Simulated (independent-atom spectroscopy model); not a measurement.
Simulated: specular X-ray reflectivity by Parratt recursion with Névot-Croce roughness and Henke factors; no beam divergence or background; θ is the grazing angle of incidence, not 2θ. Photon energy 8047.8 eV (λ = 1.5406 Å).

**Question.** A film of V lies on Si (density 2.33 g/cm³, roughness 0.18 nm). What thickness, density and surface roughness give this curve?

(θ (°), log₁₀ R): (0.080, -0.02), (0.110, -0.03), (0.140, -0.04), (0.170, -0.05), (0.200, -0.07), (0.230, -0.09), (0.260, -0.11), (0.290, -0.17), (0.320, -0.35), (0.350, -0.88), (0.380, -0.90), (0.410, -1.45), (0.440, -1.48), (0.470, -1.41), (0.500, -1.86), (0.530, -2.16), (0.560, -1.82), (0.590, -1.95), (0.620, -2.52), (0.650, -2.49), (0.680, -2.19), (0.710, -2.33), (0.740, -2.92), (0.770, -2.86), (0.800, -2.52), (0.830, -2.60), (0.860, -3.14), (0.890, -3.28), (0.920, -2.83), (0.950, -2.82), (0.980, -3.24), (1.010, -3.71), (1.040, -3.17), (1.070, -3.03), (1.100, -3.31), (1.130, -3.99), (1.160, -3.55), (1.190, -3.25), (1.220, -3.38), (1.250, -3.98)

**Answer.** The curve was made with thickness 32.5 nm, density 5.36 g/cm³ and roughness 0.32 nm. In a fit the fringe spacing fixes the thickness, the fringe contrast, and the critical angle where the film's is the higher one, the density, and the decay at high angle the roughness. Three successive clear minima on this grid, from 0.89° to 1.13°, give λ/(2Δsin θ) ≈ 37 nm without a refraction correction.
